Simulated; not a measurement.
SiRu in space group P2_13 (No. 198; Si on 4a, Ru on 4a) at seven volumes, LDA (plane waves, PAW), shape and atoms relaxed at each. One row is withheld.

```csv
V (Å³/atom),P (GPa)
11.539,?
11.920,17.36
12.300,7.85
12.681,0.01
13.061,-6.45
13.441,-11.83
13.822,-16.24
```

Fit the shown pressures and predict the withheld one.

P = (3/2)B₀(x^(7/2) − x^(5/2))[1 + (3/4)(B′ − 4)(x − 1)] with x = (V₀/V)^(2/3). Least squares on the six rows gives V₀ = 12.681 Å³/atom, B₀ = 237 GPa, B′ = 5.35. At V = 11.539, x = 1.0649 and P = 28.79 GPa. The run itself gave 28.66 GPa.

The cell was relaxed with LDA under the symmetry of its start. No spin polarisation was allowed.

Potentials: the later of the program's two PAW sets.
